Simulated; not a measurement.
**Electric field gradients in Bi2Se3 under strain**

The cell is a COD entry, relaxed with PBE at fixed cell and then changed (z stretched by 3 %, ions relaxed).

```
CELL_PARAMETERS angstrom
1.96496 1.13447 9.41694
-1.96496 1.13447 9.41694
0.00000 -2.26894 9.41694
ATOMIC_POSITIONS crystal
Bi 0.59784 0.59784 0.59784
Bi 0.40216 0.40216 0.40216
Se 0.79403 0.79403 0.79403
Se 0.20597 0.20597 0.20597
Se 0.00000 0.00000 0.00000
```

Atoms are numbered from 1 in the order listed; like atoms form one site, named after its first atom.

Method: Kohn–Sham DFT, PBE, plane waves and PAW, scalar-relativistic, 420 eV cutoff, Γ-centred 14×14×14 k-points, Fermi–Dirac smearing 0.05 eV.

C_Q = eQV_zz/h, which is 24.18 MHz for Q = 1 b and V_zz = 10²¹ V/m²; η = (V_xx − V_yy)/V_zz.

209Bi: I = 9/2, Q = -516.0 mb. Quadrupole moments are those of Pyykkö's year-2017 table.

Task: Give the quadrupolar parameters of the distinct sites.

Result: 

| site | atoms (order as listed) | first shell | V_xx, V_yy, V_zz (10²¹ V/m²) | η | C_Q (MHz) |
| --- | --- | --- | --- | --- | --- |
| Bi | 1, 2 | 6 Se at 2.81–2.99 Å | -1.42, -1.42, 2.85 | 0.00 | -35.5 |
| Se3 | 3, 4 | 3 Bi at 2.81 Å | -2.41, -2.41, 4.81 | 0.00 | – |
| Se5 | 5 | 6 Bi at 2.99 Å | -5.44, -5.44, 10.87 | 0.00 | – |

An axis of threefold or higher order runs through Bi, Se3 and Se5, so V_zz lies along it and η is zero.

Se has no stable isotope with a ground-state quadrupole moment in the table, so no C_Q is given.

The run finds no gap above 0.1 eV (a metal, or nearly one), so the gradients can move by 10 % or more with the k-mesh. Spin–orbit coupling is left out, which by the program's warning shifts gradients at and beside heavy atoms such as Bi by some per cent, and by up to a factor of two. Semilocal functionals make gaps too small and can close them, so the real compound need not be a metal. At this changed cell the PBE pressure is 10 GPa.

The relaxation (4 steps) took 2.8 min of wall time (2.8 min of CPU time) and 1.6 GiB at its peak, on 1 thread of Intel Xeon 6975P-C (Granite Rapids) (x86_64; 16 cores open to the job, memory cap 3.0 GiB, no GPU), a shared host with a load of 0.4 a core.
